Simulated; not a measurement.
The start is a randomly generated symmetric cell of AlNi3 (space group No. 10). The cell and all atomic positions are relaxed at zero pressure with PBE (plane waves to 420 eV, PAW, scalar-relativistic). The first steps use a coarse 14×6×10 k-mesh.

Starting cell:
```
CELL_PARAMETERS angstrom
      2.32821     0.00000     0.00000
      0.00000     6.02840     0.00000
     -0.97576     0.00000     3.18899
ATOMIC_POSITIONS crystal
  Al 0.00000 0.00000 0.50000
  Ni 0.00000 0.63788 0.50000
  Ni 0.00000 0.36212 0.50000
  Ni 0.50000 0.00000 0.00000
```
Spin-polarised start, with parallel moments on Ni.

**Question.** Does the structure survive the relaxation? Give the final space group.

**Answer.** The space group goes from P2/m (No. 10) to Pmmm (No. 47), with 4 atoms in the primitive magnetic cell.

**Question.** By how much does the energy per atom fall from start to end?

**Answer.** About 2.1 eV/atom.

**Question.** How does the volume per atom move from start to end?

**Answer.** +51.5 %, from 11.19 to 16.96 Å³/atom.

**Question.** How do the shortest distances between atoms change?

**Answer.** The closest pairs of elements (up to four, under 3.6 Å), start → end: Ni–Ni 1.66 → 2.29 Å; Al–Ni 1.73 → 2.29 Å; Al–Al 2.33 → 2.48 Å.

**Question.** What band gap does the relaxed structure have at this level?

**Answer.** Zero (metallic).

**Question.** What magnetic moments remain?

**Answer.** Net 0.33 μB/atom, ferromagnetic.

**Question.** What does it relax into? Give the structure.

**Answer.** 
Space group Pmmm (No. 47); a = 2.482 Å, b = 3.977 Å, c = 6.872 Å, α = β = γ = 90.00°

```json
[
 {"atom": "Al", "site": "1e", "symmetry": "mmm", "x": "0.0000", "y": "0.5000", "z": "0.0000"},
 {"atom": "Ni", "site": "2r", "symmetry": "mm2", "x": "0.0000", "y": "0.5000", "z": "0.3337"},
 {"atom": "Ni", "site": "1b", "symmetry": "mmm", "x": "0.5000", "y": "0.0000", "z": "0.0000"}
]
```

Final values are on a 19×12×7 k-mesh of the relaxed cell. The start holds a very short contact (Ni–Ni 1.66 Å). Spin state reached: ferromagnetic (net 0.33 μB/atom), from parallel starting moments; other spin orders were not run from this start.

The run could not lose the symmetry of its start: the end is stationary, and may be a saddle point rather than a minimum.

The relaxed structure here is a generated cell of AlNi3: the first start was made by a random draw of sites in a space group, and the end was not matched to a known phase here, so it may be hypothetical. Known forms of AlNi3 include space group No. 221.
